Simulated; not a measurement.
hypothetical Ge (space group Pm-3n)

```
Ge
1.0
    5.41705     0.00000     0.00000
    0.00000     5.41705     0.00000
    0.00000     0.00000     5.41705
Ge
8
Direct
  0.25000   0.00000   0.50000
  0.75000   0.00000   0.50000
  0.00000   0.50000   0.25000
  0.00000   0.50000   0.75000
  0.50000   0.25000   0.00000
  0.50000   0.75000   0.00000
  0.00000   0.00000   0.00000
  0.50000   0.50000   0.50000
```

This relaxed cell (volume V₀) is scaled evenly in all directions, its shape held. Symmetry pins the atoms to their sites.

Method: PBE (plane waves to 420 eV, PAW, scalar-relativistic). k mesh 9×9×9 (Γ-centred), Fermi-Dirac smearing 0.05 eV. The energy includes the smearing's −TS. Compression counts positive. Ge was placed on the given prototype; in this space group it isn't among the measured cells at hand, so it is a hypothetical phase, unless it forms under other conditions; the measured ambient cells at hand have space group No. 227. Ge was relaxed with its symmetry unable to fall. The zero of ΔE is the relaxed starting cell. The last digit holds for this mesh only.

```tsv
V (Å³/atom)	ΔE (meV/atom)
17.883	46.1
18.380	24.7
18.877	10.5
19.373	2.5
19.870	0.0
20.367	2.3
20.864	withheld
21.360	19.0
21.857	32.3
```

Q: Fit a third-order Birch-Murnaghan form (E₀, V₀, B₀, B₀′ free) to the given rows and predict ΔE at V = 20.864.

A: Least squares on the 8 given rows: ΔE = E₀ + (9V₀B₀/16)·y²·[2 + (B₀′ − 4)y], y = (V₀/V)^(2/3) − 1, with V₀ = 19.869 Å³/atom, B₀ = 61.69 GPa (160.2 GPa = 1 eV/Å³; the term in eV is multiplied by 1000), B₀′ = 4.33, E₀ = 0.02 meV/atom; root-mean-square residual 0.03 meV/atom. At 20.864 the fit gives 8.8 meV/atom; the calculation gives 8.8 meV/atom, the same to the digits shown. For the pressure the fit gives -2.7 GPa against the computed -2.7 GPa.

(A scan under strain: stresses follow from slopes of the energy per volume, elastic moduli from its curvatures.)
